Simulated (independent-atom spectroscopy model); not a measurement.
**Microprobe k-ratios of Mo₃Os**

Material: Mo₃Os, density 12.948 g/cm³ (from a cell in the Crystallography Open Database). Simulated microprobe data: single-scattering Monte Carlo (8000 tracks, Dirac elastic cross sections, Joy-Luo stopping), k-ratios against notional pure-element standards, absorption on the way out, no fluorescence or Coster-Kronig feeding. H to Be give no line.

Beam 10 keV at normal incidence, take-off angle 40°.

```tsv
line	mass share (%)	k-ratio	k / mass fraction	escaping fraction	mean depth (nm)
Mo Lα	60.2	0.577	0.96	0.83	67
Os Mα	39.8	0.359	0.90	0.86	70
```

Run: 0.43 s of CPU time on 1 thread of Intel(R) Xeon(R) Processor @ 2.60GHz (shared host), peak memory 0.87 GiB. The time includes the standards where they had not yet been cached.
